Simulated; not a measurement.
According to r²SCAN in a plane-wave PAW code, TaRu in the L1₀ or tetragonal B2 structure (P4/mmm) relaxes to a = 3.046 Å, c = 3.391 Å. Against the elements it lies at -0.35 eV/atom, with no fitted shifts.

Electronic character: metallic (no gap). Gap from r²SCAN with spin–orbit coupling: none (metallic).

An equation-of-state fit gives a bulk modulus of 268 GPa. Bader charges are Ru -1.20, Ta +1.20 e.

The workflow started from an entry of the Crystallography Open Database (COD), which files this formula under 2 space groups. Whether it is the stable phase at ambient conditions was not checked. The cell was relaxed with r²SCAN under the symmetry of its start; its stability against distortions is not shown here. The run is not spin-polarised. Axis ratios of metals converge slowly with the k-mesh, so a and c are less sure than the volume. The references are the lowest solids computed at this level, not always the standard phases. Scalar-relativistic: spin–orbit coupling is off unless named, which matters more the heavier the elements.

Potentials: the later of the program's two PAW sets.
